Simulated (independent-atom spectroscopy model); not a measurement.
## X-ray reflectivity of La₂O₃ / Be / AlN / Al₂O₃

Model calculation of the specular X-ray reflectivity by Parratt recursion with Névot-Croce roughness and Henke factors; no beam divergence or background; θ is the grazing angle of incidence, not 2θ. Photon energy 17479.3 eV; layers from the top.

```
layer  density (g/cm³)  thickness (nm)  roughness of its top (nm)
La₂O₃             5.96            23.4                       0.63
   Be              1.8            1.61                       0.54
  AlN             2.99            32.5                       0.54
Al₂O₃             3.95       substrate                       0.76
```

```tsv
θ (°)	log₁₀ R
0.06	-0.01
0.07	-0.02
0.08	-0.02
0.09	-0.03
0.1	-0.03
0.11	-0.04
0.12	-0.06
0.13	-0.06
0.14	-0.10
0.15	-0.18
0.16	-0.51
0.17	-1.04
0.18	-1.59
0.19	-0.99
0.2	-1.10
0.21	-1.33
0.22	-1.56
0.23	-2.50
0.24	-2.19
0.25	-1.79
0.26	-1.81
0.27	-1.77
0.28	-1.84
0.29	-2.30
0.3	-3.40
0.31	-2.93
0.32	-2.66
0.33	-2.33
0.34	-2.16
0.35	-2.27
0.36	-2.64
0.37	-3.08
0.38	-3.73
0.39	-3.76
0.4	-2.87
0.41	-2.65
0.42	-2.70
0.43	-2.83
0.44	-2.96
0.45	-3.34
0.46	-4.90
0.47	-3.78
0.48	-3.34
0.49	-3.20
0.5	-3.09
0.51	-3.08
0.52	-3.31
0.53	-3.88
0.54	-5.21
0.55	-4.71
0.56	-3.91
0.57	-3.51
0.58	-3.39
0.59	-3.50
0.6	-3.74
0.61	-4.05
0.62	-4.66
0.63	-5.28
0.64	-4.22
0.65	-3.93
```

The reflectivity stays below one half from 0.16° on. Away from its ends the grid shows 7 minima deeper than 0.02 in log₁₀ R, and log₁₀ R is -3.9 at 0.65°. Above the critical angle this step would barely resolve the fastest fringes.
